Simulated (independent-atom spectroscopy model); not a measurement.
# Gd₃NbO₇: electron backscattering and penetration

Material: Gd₃NbO₇, density 7.349 g/cm³ (from a DFT-relaxed cell). Monte Carlo simulation with 6000 electron tracks, free-atom Dirac elastic cross sections and the Joy-Luo stopping power; no straggling, secondaries or channelling.

Input settings:

```yaml
task: "sem"
elements: ["Gd", "Nb", "O"]
counts: [3, 1, 7]
density: 7.349   # g/cm^3
beam_energy: [5, 7, 20]   # keV
tilt: 0   # deg
```

Beam tilt 0° from the normal.

```
beam (keV)  backscatter coefficient  mean exit energy / beam energy  depth holding 99 % of tracks (nm)  median deposition depth (nm)  radius holding 90 % of exits (nm)
         5                     0.37                            0.72                                150                            45                                 76
         7                     0.36                            0.72                                250                            72                                130
        20                     0.38                            0.73                               1300                           380                                680
```

Run: 1.1 s of CPU time on 1 thread of Intel(R) Xeon(R) Processor @ 2.60GHz (shared host), peak memory 0.87 GiB.
